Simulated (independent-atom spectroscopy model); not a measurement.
## ScB₂: photoelectron survey

Material: ScB₂, density 3.655 g/cm³ (from a cell in the Crystallography Open Database). Simulated survey. Each area is atoms × Dirac-Hartree-Slater cross section × dipole angular factor (unpolarised light) × TPP-2M mean free path, with flat transmission and tabulated elemental binding energies, so there are no chemical shifts. The TPP-2M gap parameter is set to 0, which shortens the paths if the solid is an insulator. At this photon energy non-dipole terms are ignored and TPP-2M is extrapolated. Listed are full shells bound by more than 14 eV, with kinetic energy above 150 eV and area above 1 % of the strongest (a doublet is listed only if both partners pass the cuts on binding and kinetic energy, and then whole if its stronger partner passes 1 %); Auger lines and the 2s levels of N, O and F are left out, and shallow levels are bands in real solids.

Conditions: photon energy 2984.3 eV, 54.7° between source and analyser.

| binding energy (eV) | assignment | relative intensity |
| --- | --- | --- |
| 28.3 | Sc 3p | 14.0 |
| 51.1 | Sc 3s | 15.4 |
| 188.0 | B 1s | 19.0 |
| 398.7 | Sc 2p3/2 | 74.1 |
| 403.6 | Sc 2p1/2 | 38.5 |
| 498.0 | Sc 2s | 100.0 |

Task: How do the shares of the listed intensity compare with the atomic fractions?

Result: Sc: 92.7 % of the intensity, 33.3 % of the atoms; B: 7.3 % of the intensity, 66.7 % of the atoms. Subshell cross sections and mean free paths differ from peak to peak.
